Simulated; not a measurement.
**AcAs (WC-type structure)**

Level of theory: DFT, r²SCAN, scalar-relativistic, no spin polarisation; plane waves to 600 eV with PAW datasets, 10×10×8 k-mesh, Gaussian smearing of 0.05 eV; PAW files: the program's generated set soft_2.

```
CELL_PARAMETERS angstrom
4.38405 0.00000 0.00000
-2.19203 3.79670 0.00000
0.00000 0.00000 4.01946
ATOMIC_POSITIONS crystal
Ac 0.00000 0.00000 0.00000
As 0.66667 0.33333 0.50000
```

The structure was built from a prototype; whether the compound forms in it isn't claimed.

Path: Γ–M–K–Γ–A–L–H–A | L–M | H–K, with Γ = (0.000, 0.000, 0.000), M = (0.500, 0.000, 0.000), K = (0.333, 0.333, 0.000), A = (0.000, 0.000, 0.500), L = (0.500, 0.000, 0.500), H = (0.333, 0.333, 0.500) in reciprocal vectors of the calculation's cell.

Problem. Is it a metal or an insulator, and if it has a gap, where are the band edges on this path?

Solution. An insulator with a gap of 0.02 eV on the path, the valence band topping between K and Γ and the conduction band bottoming between Γ and M; the smallest direct gap is 0.05 eV.

Bands as a text map, energy in eV from the Fermi level (dashes), each leg drawn with the same width:
```
  2.86 |     *     ** *    *     ***  **              **     **           *
  2.57 |  ***        *    *     *                      *                ** 
  2.29 |              ****      **    *                                   *
  2.00 |                    *  *  ****           **     **         **      
  1.71 | *           **       * *    *    *******  *    * ****       ******
  1.43 |*           *  *     *        *                       *            
  1.14 |           *    *              ***          ** *                   
  0.86 |          *      *     *                      *        *           
  0.57 |    *    *        *   *                                 *          
  0.29 |  ** ****          *                                     **        
  0.00 |**------------------**---------------------------------------------
 -0.29 |  *                *                      *                *       
 -0.57 |   ** ***         *   *                 ** *             ** *      
 -0.86 |    **   *       *                     *    **          *    *     
 -1.14 |  **  ***************  ********       *       ****     ****      **
 -1.43 |**         **  *     ***       *     *         *     ***      * *  
 -1.71 |             **     *           **  *               **         * **
 -2.00 |  *                *    *         **          *   **         ****  
 -2.29 |   *                                *  ***** *             **  *   
 -2.57 |                  *               *****     *     **          * *  
 -2.86 |    *        **  *       *       *    **    **      **       *   **
 -3.14 |     ** *****  **               *       ****  *       **** **      
 -3.43 |       *                  *    *                          *        
 -3.71 |                           *  *                *                   
 -4.00 |                            **                  **                 
 -4.29 |                                                                   
 -4.57 |                                                                   
 -4.86 |                                                                   
        Γ      M      K      Γ      A      L      H      AL       MH      K
```

Formal charges Ac³⁺, As³⁻ balance and leave closed shells on every ion, so a gap is expected, but the run's is only 0.02 eV, under the smearing width; semilocal functionals make gaps too small.

For elements this heavy, spin–orbit coupling would shift levels and gaps; it isn't included here.

Cost: the r2SCAN single point behind this (2 atoms in its input) needed 68 s on 2 threads of Arm Neoverse V2, with a peak memory of 0.86 GiB. Command: `dft run input.yaml --threads 2 --pin off --max-ram 3072MiB --backend cpu --events-out ev --progress --plain --runs-dir out`. The host was shared with other jobs. The program was a development build.
